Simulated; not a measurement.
TePb (zinc blende, F-43m) at seven volumes, PBEsol (plane waves, PAW), scaled uniformly. One row is withheld.

```
V (Å³/atom)  P (GPa)
-----------  -------
42.557          3.15
43.960          1.93
45.363          0.89
46.766          0.00
48.169         -0.76
49.572         -1.41
50.975             ?
```

**Question.** Fit the shown pressures and predict the withheld one.

**Answer.** Third-order Birch–Murnaghan: P = (3/2)B₀(x^(7/2) − x^(5/2))[1 + (3/4)(B′ − 4)(x − 1)] with x = (V₀/V)^(2/3). Least squares on the six rows gives V₀ = 46.767 Å³/atom, B₀ = 27.37 GPa, B′ = 4.21. At V = 50.975, x = 0.9442 and P = -1.97 GPa. The run itself gave -1.96 GPa.

The start of the workflow was typed in or built on a structure type; neither database checked (COD, Materials Project) lists it. It is not the phase usual at ambient conditions (space group No. 225). The cell was relaxed with PBEsol under the symmetry of its start. At this level the phase is mechanically unstable. Spin–orbit coupling is left out wherever it is not named.

Potentials: the earlier of the program's two PAW sets. The files were generated under PBE; for other functionals the program regenerates the frozen cores, and for LDA and PBEsol the local potential too.
